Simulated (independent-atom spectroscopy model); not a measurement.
# Angle-resolved photoemission from 2.7 nm Al on GaAs

Simulated: angle-resolved photoelectron peak ratio of a uniform film on a substrate, with effective attenuation lengths from TPP-2M inelastic mean free paths (nominal band gaps) corrected for elastic scattering by the single-scattering albedo, Dirac-Hartree-Slater cross sections, magic-angle geometry in the dipole approximation. Angles are from the surface normal. Film Al (2.55 g/cm³) on GaAs (5.32 g/cm³), photon energy 9251.7 eV, peaks Al 1s (film) and As 2s (substrate).

Attenuation lengths: 12.6 nm for the film peak in the film, 12.6 nm for the substrate peak in the film and 11.0 nm in the substrate.

The ratio is R = R∞·[1 − exp(−d/(L_f cos θ))]/exp(−d/(L_s cos θ)), with L_f and L_s the first two lengths and R∞ = 1.512 the ratio of the bulk signals, which holds the third.

| emission angle (°) | film/substrate ratio |
| --- | --- |
| 0 | 0.362 |
| 10 | 0.368 |
| 20 | 0.388 |
| 30 | 0.425 |
| 40 | 0.489 |
| 45 | 0.536 |
| 50 | 0.599 |
| 55 | 0.686 |
